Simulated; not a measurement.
Polymorphs of SiRu, each relaxed with PBEsol in a plane-wave PAW code:

A: P2_13
a = 4.6900 Å, b = 4.6900 Å, c = 4.6900 Å, α = 90.00°, β = 90.00°, γ = 90.00°

```tsv
atom	site	symmetry	x	y	z
Si	4a	.3.	0.8383	0.8383	0.8383
Ru	4a	.3.	0.1311	0.1311	0.1311
```

B: CsCl type (Pm-3m)
a = 2.910 Å, b = 2.910 Å, c = 2.910 Å, α = 90.00°, β = 90.00°, γ = 90.00°

```json
[
 {"atom": "Si", "site": "1b", "symmetry": "m-3m", "x": "0.5000", "y": "0.5000", "z": "0.5000"},
 {"atom": "Ru", "site": "1a", "symmetry": "m-3m", "x": "0.0000", "y": "0.0000", "z": "0.0000"}
]
```

Task: Order them by energy per atom at 0 K (lowest first) at the level PBEsol.

Result: B (+0 meV/atom), A (+11 meV/atom)

Task: Give each one's gap.

Result: A 0.22 eV; B no gap.

Standing as an ambient phase not checked: B. All cells were relaxed under the symmetry of their starts (and spin orders); stability against distortions was not tested throughout. Rows with no word on spin ran without spin polarisation. Scalar-relativistic: spin–orbit coupling is off unless named, which matters more the heavier the elements.

Energies hold the estimated change up to a 700 eV cutoff; steps of a few meV lie near the error of the meshes.

Potentials: the earlier of the program's two PAW sets. The files were generated under PBE; for other functionals the program regenerates the frozen cores, and for LDA and PBEsol the local potential too.
